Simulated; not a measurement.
Ge2H:
```xyz
12
Lattice="4.0683 0.0000 0.0000 0.0000 7.8765 0.0000 0.0000 0.0000 41.0000" Properties=species:S:1:pos:R:3 pbc="T T F"
H      0.0000     4.7848    17.2745
Ge     0.0000     5.5481    18.6301
H      0.0000     0.5837    16.8676
Ge     0.0000     0.1551    18.3605
Ge     2.0342     5.0469    19.9626
Ge     2.0342     0.8348    19.5774
Ge     2.0342     7.0417    21.4226
Ge     2.0342     2.8295    21.0374
H      0.0000     7.2927    24.1324
Ge     0.0000     7.7213    22.6395
H      0.0000     3.0917    23.7255
Ge     0.0000     2.3283    22.3699
```
Free-standing layer in the xy plane with vacuum along z and no interaction between images.

Relaxed with PBE.

Task: All from DFT-PBE with PAW potentials, unless another level is named. Give the electron affinity (Kohn–Sham).

Result: 3.64 eV.

Task: What about the hole effective mass, in the valley at Y?

Result: 0.073 along x, 1.0 along y (mₑ).

Task: Predict the electron effective mass, in the valley at X.

Result: 0.44 along x, 0.088 along y (mₑ).

Task: Give the band gap.

Result: 1.10 eV (indirect).

Space group P2/m (H-ended (001) 2×1 sheet of 4 planes). The layer was typed in or built on a layer type; whether it exists free-standing was not checked. Symmetry was held in the PBE relaxation; its stability against distortions is not shown here. Scalar-relativistic: spin–orbit coupling is off unless named, which matters more the heavier the elements.

Potentials: the later of the program's two PAW sets.
